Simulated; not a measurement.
Data:

CoMo (L1₀ or tetragonal B2, P4/mmm), a = b = 2.623 Å, c = 3.680 Å, α = β = γ = 90.00°.

This is the r²SCAN-relaxed structure.

Question: All from r²SCAN in a plane-wave PAW code, unless another level is named. Estimate the density of states at the Fermi level.

Answer: 0.53 states/eV per atom (mean over ±0.08 eV).

Question: And the formation energy from the elements (no fitted shifts)?

Answer: 0.18 eV/atom.

Question: And the gap with spin–orbit coupling?

Answer: none (metallic).

The start of the workflow was typed in or built on a structure type; neither database checked (COD, Materials Project) lists it. Its standing as an ambient phase is unchecked. The r²SCAN relaxation kept the symmetry of its start; whether a distortion lowers the energy is not shown. The workflow began spin-polarised and lost its moments. Its formation energy is positive at this level, so the cell may be metastable or incomplete. Axis ratios of metals converge slowly with the k-mesh, so a and c are less sure than the volume. The references are the lowest solids computed at this level, not always the standard phases. Scalar-relativistic: spin–orbit coupling is off unless named, which matters more the heavier the elements.

Potentials: the earlier of the program's two PAW sets.
